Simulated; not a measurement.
Consider the following.

Relaxed TiO2 (anatase):

```yaml
crystal:
  lattice:
    - [-1.89940, 1.89940, 4.85040]
    - [1.89940, -1.89940, 4.85040]
    - [1.89940, 1.89940, -4.85040]
  atoms:
    - { symbol: Ti, position: [0.50000, 0.50000, 0.00000] }
    - { symbol: Ti, position: [0.25000, 0.75000, 0.50000] }
    - { symbol: O, position: [0.29355, 0.29355, 0.00000] }
    - { symbol: O, position: [0.04355, 0.54355, 0.50000] }
    - { symbol: O, position: [0.45645, 0.95645, 0.50000] }
    - { symbol: O, position: [0.70645, 0.70645, 0.00000] }
```

In this cell atom 2 (Ti, nearest neighbour O at 1.946 Å; its periodic images, 3.8 Å or more away, move with it) is moved by s along Cartesian [111], unit vector (0.577, 0.577, 0.577); all other atoms and the cell stay fixed.

Computed with PBE (plane waves to 420 eV, PAW, scalar-relativistic). k mesh 10×10×10 (Γ-centred), Fermi-Dirac smearing 0.05 eV. E stands for the smeared free energy. Left out: 4 of 11 points, with atoms too close for the PAW data. TiO2 is run without spin polarisation. TiO2 was relaxed with its symmetry unable to fall. ΔE is measured from the undisplaced structure.

The scan covers s from -0.348 to 0.348 Å in 7 points.

Task: Is the energy the same for equal positive and negative displacements?

Result: Even: the same for both signs. With its periodic images moving along, the atom's site symmetry in this cell is -4m2.

Task: What force acts on the atom along the line at s = -0.348 Å?

Result: 4.22 eV/Å.

Task: What is the energy change at s = 0.348 Å?

Result: 592 meV/cell.

Task: What is the force constant k = d²E/ds² of this move at s = 0?

Result: 6.87 eV/Å².

(A displaced cell: forces are minus the slopes of the energy, force constants its curvatures, and phonons follow from these.)
